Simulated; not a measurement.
The relaxed structure here is a generated cell of Te: the first start was made by placing the elements on the sites of a structure type, and the end was not matched to a known phase here, so it may be hypothetical. Known forms of Te include space group No. 152.

The end point of a relaxation of Te. Space group Fd-3m (No. 227), diamond type. Method: PBEsol (plane waves to 420 eV, PAW, scalar-relativistic).

```xyz
2
Lattice="0.0000 3.5308 3.5308 3.5308 0.0000 3.5308 3.5308 3.5308 0.0000" Properties=species:S:1:pos:R:3 pbc="T T T"
Te     1.7654     1.7654     1.7654
Te     0.0000     0.0000     0.0000
```

For Te, the volume per atom comes out as 44.02 Å³ and the band gap is no gap (metallic). The density of states at the Fermi level is about 1.00 states/eV/atom (0.05 eV Fermi–Dirac broadening, 12×12×12 k-mesh). The shortest distances is Te–Te 3.06 Å and the k-mesh is 12×12×12.

Band energies at high-symmetry points (eV from the Fermi level; labels of this space group; no spin-orbit coupling), from −5 eV up to 3.2 eV:

| point | energies |
|---|---|
| Γ | -3.10 -3.10 -3.10 -0.72 -0.72 -0.72 |
| X | -4.39 -4.39 -1.68 -1.68 2.07 2.07 |
| U | -4.74 -4.21 -1.84 -0.54 1.47 1.53 |
| K | -4.74 -4.21 -1.84 -0.54 1.47 1.53 |
| L | -3.73 -3.73 -3.57 0.25 0.25 1.70 |
| W | -4.58 -4.58 -0.98 -0.98 1.31 1.31 |

No spin polarisation in the result.

The run could not lower the symmetry of its start; a shaken copy of this end point relaxes with PBEsol to Cmmm (No. 65), 0.49 eV/atom lower.
